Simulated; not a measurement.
Input file of a DFT run on AcAl3 with the program:

```yaml
crystal:
  lattice:
    - [0.0, 3.591899698, 3.591899698]
    - [3.591899698, 0.0, 3.591899698]
    - [3.591899698, 3.591899698, 0.0]
  atoms:
    - { symbol: Ac, position: [0.0, 0.0, 0.0] }
    - { symbol: Al, position: [0.5, 0.5, 0.5] }
    - { symbol: Al, position: [0.25, 0.25, 0.25] }
    - { symbol: Al, position: [0.75, 0.75, 0.75] }
basis:
  ecutwfc: 600
  ecutrho_ratio: 5
kpoints:
  mp_grid: { grid: [8, 8, 8] }
hamiltonian:
  xc: pbesol
scf:
  occupations: { method: gaussian, width: 0.05 }
output:
  forces: true
  stress: true
  eigenvalues: true
```

The structure was built from a prototype; whether the compound forms in it isn't claimed.

Task: Predict the main results.

Result: Pressure -1.0 GPa, gap on the mesh zero (metallic) (PBEsol, scalar-relativistic).

What the program printed, in part:

```
Pseudopotentials: kind: paw
Pseudopotential: Ac, paw, valence charge 21, recommended cutoff 590 eV (normal), Ac.paw
Pseudopotential: Al, paw, valence charge 3, recommended cutoff 420 eV (normal), Al.paw
Crystal: 4 atoms, lattice volume = 92.684 Å³
Basis set: ecut = 600 eV, 3119 PW (Γ), exchange–correlation on 96×96×96 points (8 copies of the dense FFT grid, shifted against one another)
Bands: 19, of which v1, the nominal top of the filled ones, is band 15 counted from 1 (14 counted from 0)
Symmetry: 48 space group operations
Space group: Fm-3m (ITA 225), of the structure as read, at distance tolerance 4.5e-5 Å
k-points: 29 of 512
Initial density: superposition of atomic densities (chi_scale 0.1, normalization cell, long waves kept (reshape's long-wave potential 0.00 eV rms))
Initial wavefunctions: pseudopotential atomic-orbital guess
Functional: x = pbesol(κ = 0.804, μ = 0.12346), c = pbesol(β = 0.046)
```

SCF trace (energy estimate counted from the last row):
| iteration | ΔE (eV) | density residual (eV) |
| --- | --- | --- |
| 1 | -0.210 | 5.27e-1 |
| 2 | -0.098 | 2.34e-1 |
| 3 | -2.4e-04 | 1.34e-3 |
| 4 | -1.3e-04 | 4.49e-4 |
| 5 | 5.0e-05 | 4.09e-6 |
| 6 | 0.000 | 9.02e-7 |
| 7 | 0.000 | 1.49e-8 |

```
SCF 1 converged in 7 iterations: F = -17432.049898 eV  dr2 = 1.49e-8
SCF converged after 7 iterations
Free energy (F): -17432.049898 eV
E sigma→0 (E₀):  -17432.048741 eV
Entropy (-TS):   -0.002314 eV (-0.579 meV/atom)
Fermi energy:    10.303191 eV
--- Forces (eV/Å), atoms counted from 1 ---
  atom   1  Ac     0.00000000     0.00000000     0.00000000
  atom   2  Al     0.00000000     0.00000000     0.00000000
  atom   3  Al     0.00000000     0.00000000     0.00000000
  atom   4  Al     0.00000000     0.00000000     0.00000000
--- Stress (GPa, compression-positive) ---
       -1.015438       0.000000       0.000000
        0.000000      -1.015438       0.000000
        0.000000       0.000000      -1.015438
  P = ⅓ Tr σ = -1.0154 GPa (-10.154 kbar)
```

Spin–orbit coupling, which matters for such heavy elements, is left out.

Run times: of two timed runs behind this (PBEsol single point; inputs of 4 atoms), the shorter took 2.8 s of wall time and the longer 10 s, on 4 threads (processor not recorded). The program was a development build.
